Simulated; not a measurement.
**Relativistic treatment of YIn**

```
Y In
1.0
     3.75942    0.00000    0.00000
     0.00000    3.75942    0.00000
     0.00000    0.00000    3.75942
Y In
1 1
Direct
  0.50000 0.50000 0.50000
  0.00000 0.00000 0.00000
```

Atoms are numbered in the order listed.

The cell is the one relaxed in the Materials Project (mp-22704), not relaxed further here; entries there can be hypothetical.

One fixed cell is solved with PBEsol by all-electron LAPW under different relativistic treatments. Pressure is positive in compression.

The runs use a Γ-centred 9×9×9 k mesh, Fermi–Dirac smearing of 0.05 eV, basis error target 1 meV/atom, no spin polarisation.

```
                          setting  P (GPa)
              scalar-relativistic    -2.38
                 non-relativistic    -1.54
         with spin–orbit coupling    -2.44
scalar-relativistic, point nuclei    -2.38
```

Run times: 4 timed runs behind this (inputs of 2 atoms) took 8.8 s to 2 min of wall time each, on one thread (processor not recorded). The program was a development build.
